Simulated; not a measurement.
TiSe2:
```cif
data_Se2Ti
_chemical_formula_sum 'Ti1 Se2'
_space_group_name_H-M_alt 'P-3m1'
_space_group_IT_number 164
_space_group_name_Hall '-P 3 2"'
_cell_length_a 3.54666
_cell_length_b 3.54666
_cell_length_c 6.14977
_cell_angle_alpha 90.000
_cell_angle_beta 90.000
_cell_angle_gamma 120.000
loop_
_atom_site_label
_atom_site_type_symbol
_atom_site_symmetry_multiplicity
_atom_site_Wyckoff_symbol
_atom_site_fract_x
_atom_site_fract_y
_atom_site_fract_z
_atom_site_occupancy
Ti1 Ti 1 a 0.00000 0.00000 0.00000 1
Se1 Se 2 d 0.33333 0.66667 0.24708 1
```

Relaxed with r²SCAN+D4.

Q: Decompose the optical modes at the zone centre into irreducible representations, and say which are infrared and Raman allowed.

A: Point group -3m: Γ_opt = A1g + A2u + Eg + Eu. Infrared: A2u, Eu. Raman: A1g, Eg.

Q: Assign frequencies (DFPT, DFT-r²SCAN+D4 with PAW potentials).

A: Eu 142, Eg 144, A1g 202, A2u 303 cm⁻¹.

Symmetry was held in the r²SCAN+D4 relaxation; of distortions, only those at the zone centre were tested. No spin polarisation was allowed. As this level gives no gap, phonon frequencies hold no LO–TO term and depend on the k-mesh and smearing (Fermi–Dirac, 0.1 eV here).

Potentials: the later of the program's two PAW sets.
